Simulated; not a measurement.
Given:

Mg$_{2}$BeN$_{2}$:
```
CELL_PARAMETERS angstrom
     -1.55585     1.55585     5.49073
      1.55585    -1.55585     5.49073
      1.55585     1.55585    -5.49073
ATOMIC_POSITIONS crystal
  Mg 0.66411 0.66411 0.00000
  Mg 0.33589 0.33589 0.00000
  Be 0.00000 0.00000 0.00000
  N  0.86053 0.86053 0.00000
  N  0.13947 0.13947 0.00000
```

This is the PBEsol-relaxed structure.

Task: All from PBEsol in a plane-wave PAW code, unless another level is named. Predict the Born charges (a third of the trace).

Result: Mg +2.02, Be +1.01, N -2.53 e.

Task: What about the static dielectric constant ε0 (ions relaxed, cell fixed)?

Result: 13.6 (xx = yy), 10.1 (zz).

Task: And the electronic dielectric constant ε∞ (DFPT)?

Result: 5.59 (xx = yy), 5.90 (zz).

Space group I4/mmm. The start of the workflow was typed in or built on a structure type; neither database checked (COD, Materials Project) lists it. Whether it is the stable phase at ambient conditions was not checked. The PBEsol relaxation kept the symmetry of its start; its stability against distortions is not shown here.

Potentials: the earlier of the program's two PAW sets. The files were generated under PBE; for other functionals the program regenerates the frozen cores, and for LDA and PBEsol the local potential too.
